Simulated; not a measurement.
The relaxed structure here is a generated cell of Zr: the first start was made by placing the elements on the sites of a structure type, and the end was not matched to a known phase here, so it may be hypothetical. Known forms of Zr include space group No. 194.

One stationary structure of Zr. Space group Pm-3n (No. 223). Level of theory: r2SCAN (plane waves to 500 eV, PAW, scalar-relativistic).

```xyz
8
Lattice="5.6935 0.0000 0.0000 0.0000 5.6935 0.0000 0.0000 0.0000 5.6935" Properties=species:S:1:pos:R:3 pbc="T T T"
Zr     1.4234     0.0000     2.8468
Zr     4.2702     0.0000     2.8468
Zr     0.0000     2.8468     1.4234
Zr     0.0000     2.8468     4.2702
Zr     2.8468     1.4234     0.0000
Zr     2.8468     4.2702     0.0000
Zr     0.0000     0.0000     0.0000
Zr     2.8468     2.8468     2.8468
```

Volume per atom: 23.07 Å³
Band gap: no gap (metallic)
Density of states at the Fermi level: about 2.0 states/eV/atom (0.05 eV Fermi–Dirac broadening, 8×8×8 k-mesh)
Shortest distances: Zr–Zr 2.85 Å
k-mesh: 8×8×8

The run was not spin-polarised, so magnetic order was not tested.

The run could not lower the symmetry of its start; a shaken copy of this end point relaxes with r2SCAN to R32 (No. 155), 0.08 eV/atom lower.
